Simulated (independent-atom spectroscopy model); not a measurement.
## Angle-resolved photoemission from 0.56 nm Si on InP

Simulated: angle-resolved photoelectron peak ratio of a uniform film on a substrate, with effective attenuation lengths from TPP-2M inelastic mean free paths (nominal band gaps) corrected for elastic scattering by the single-scattering albedo, Dirac-Hartree-Slater cross sections, magic-angle geometry in the dipole approximation. Angles are from the surface normal. Film Si (2.16 g/cm³) on InP (4.81 g/cm³), photon energy 1486.7 eV, peaks Si 2s (film) and In 3d5/2 (substrate).

Attenuation lengths: 2.81 nm for the film peak in the film, 2.27 nm for the substrate peak in the film and 1.98 nm in the substrate.

The ratio is R = R∞·[1 − exp(−d/(L_f cos θ))]/exp(−d/(L_s cos θ)), with L_f and L_s the first two lengths and R∞ = 0.2419 the ratio of the bulk signals, which holds the third.

```
emission angle (°)  film/substrate ratio
                 0                0.0559
                10                0.0569
                20                0.0601
                30                0.0661
                40                0.0764
                45                0.0841
                50                0.0946
                55                 0.109
```
